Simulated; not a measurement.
A starting guess for CdS:

```xyz
4
Lattice="4.1356 0.0000 0.0000 -2.0678 3.5815 0.0000 0.0000 0.0000 6.7731" Properties=species:S:1:pos:R:3 pbc="T T T"
Cd     2.0678     1.1938     0.0000
Cd     0.0000     2.3877     3.3866
S      2.0678     1.1938     4.2346
S      0.0000     2.3877     0.8480
```

**Question.** What pressure and largest force component does the unnamed program at the PBE level (PAW) find here?

**Answer.** 2.2 GPa and 0.01 eV/Å.

**Question.** Cell and atoms are relaxed under the start's symmetry. What changes?

**Answer.** The volume grows by 3.8 % and the energy changes by -6 meV/atom; space group P6_3mc. Structure at the end of this first relaxation, on a coarse k-mesh:
```xyz
4
Lattice="4.1935 0.0000 0.0000 -2.0968 3.6317 0.0000 0.0000 0.0000 6.8396" Properties=species:S:1:pos:R:3 pbc="T T T"
Cd     2.0968     1.2106     0.0033
Cd     0.0000     2.4211     3.4231
S      2.0968     1.2106     4.2728
S      0.0000     2.4211     0.8530
```

Symmetry was held in the PBE relaxation.

Potentials: the later of the program's two PAW sets.
